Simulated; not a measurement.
Mixing Eu and Lu in the structure of EuZn2P2

Level of theory: PBE, collinear spin where a start has a moment, scalar-relativistic; plane waves to 420 eV (PAW set soft_2), k-mesh 4×3×3.

End member EuZn2P2, relaxed:

```yaml
crystal:
  lattice:
    - [0.00000, 0.00000, -6.86369]
    - [-4.08585, 7.07690, 0.00000]
    - [8.17170, 0.00000, 0.00000]
  atoms:
    - { symbol: Eu, position: [0.00000, 0.00000, 0.00000] }
    - { symbol: Eu, position: [0.00000, 0.50000, 0.00000] }
    - { symbol: Eu, position: [0.00000, 0.00000, 0.50000] }
    - { symbol: Eu, position: [0.00000, 0.50000, 0.50000] }
    - { symbol: P, position: [0.26661, 0.16667, 0.33333] }
    - { symbol: P, position: [0.26661, 0.66667, 0.33333] }
    - { symbol: P, position: [0.26661, 0.16667, 0.83333] }
    - { symbol: P, position: [0.26661, 0.66667, 0.83333] }
    - { symbol: P, position: [0.73339, 0.33333, 0.16667] }
    - { symbol: P, position: [0.73339, 0.83333, 0.16667] }
    - { symbol: P, position: [0.73339, 0.33333, 0.66667] }
    - { symbol: P, position: [0.73339, 0.83333, 0.66667] }
    - { symbol: Zn, position: [0.63508, 0.16667, 0.33333] }
    - { symbol: Zn, position: [0.63508, 0.66667, 0.33333] }
    - { symbol: Zn, position: [0.63508, 0.16667, 0.83333] }
    - { symbol: Zn, position: [0.63508, 0.66667, 0.83333] }
    - { symbol: Zn, position: [0.36492, 0.33333, 0.16667] }
    - { symbol: Zn, position: [0.36492, 0.83333, 0.16667] }
    - { symbol: Zn, position: [0.36492, 0.33333, 0.66667] }
    - { symbol: Zn, position: [0.36492, 0.83333, 0.66667] }
```

The end members, relaxed in this structure: Eu: 19.85 Å³ an atom; Lu: 18.19 Å³ an atom. The 4 Eu sites of a small cell are then shared in one or more ways, and cell and atoms relax.

Problem. Do the two mix?

Solution. 

```csv
sites taken,mixing energy (meV a mixed site),volume (Å³ an atom),volume over the mean of the ends (%),moment (μB)
"2 Eu, 2 Lu",-46,18.95,-0.4,14.1
"3 Eu, 1 Lu",-24,19.42,-0.1,21.5
"1 Eu, 3 Lu",-37,18.58,-0.1,7.0
```

Every mixed cell lies below the line between these two end members. The end members were relaxed in their own small cells and meshes; in the cell and mesh used here they stand at 0.00 and -0.12 GPa, so excess volumes under about 1 % aren't settled.

One relaxed mixed cell (EuLuZn4P4):

```
mixed
1.0
    -0.0017   -0.0009   -6.5395
    -4.0907    7.0853    0.0000
     8.1787   -0.0016    0.0021
Lu Eu P Zn
2 2 8 8
Direct
  0.0012 0.0010 0.0003
  0.0013 0.5010 0.0003
  0.0013 0.0010 0.5003
  0.0013 0.5010 0.5003
  0.2709 0.1638 0.3260
  0.2709 0.6638 0.3260
  0.2516 0.1720 0.8423
  0.2515 0.6719 0.8422
  0.7510 0.3300 0.1584
  0.7509 0.8300 0.1583
  0.7316 0.3381 0.6746
  0.7316 0.8381 0.6746
  0.6517 0.1666 0.3316
  0.6516 0.6667 0.3316
  0.6358 0.1681 0.8346
  0.6356 0.6681 0.8345
  0.3669 0.3339 0.1662
  0.3668 0.8338 0.1660
  0.3509 0.3353 0.6690
  0.3509 0.8354 0.6690
```

Caveats: 4f shell without a U, which puts 4f levels too near the Fermi level; open f or d shells may hold a state above the lowest; a small cell repeats its arrangement periodically, so this isn't a truly random crystal; the end members kept the symmetry of the structure while the mixed cells were free to distort, which can lower these; the end members relaxed to cells of unlike shape, which enters the mixing energy; an end member made by putting another element on the site need not exist, and other phases weren't compared.

Wall times, where recorded: PBE single point (2 runs, 20 atoms), 7.2 to 31 s each; PBE cell relaxation (5 runs, 5 to 20 atoms), 11 s to 9.6 min each. They ran on 8 threads of Arm Neoverse V1. Launch command: `dft run input.yaml --threads 8 --pin off --max-ram 14336MiB --backend cpu --events-out ev --progress --plain --runs-dir out`. The times give a sense of scale, and aren't a controlled comparison. The hosts were shared, so the times are rough. The program was a development build.
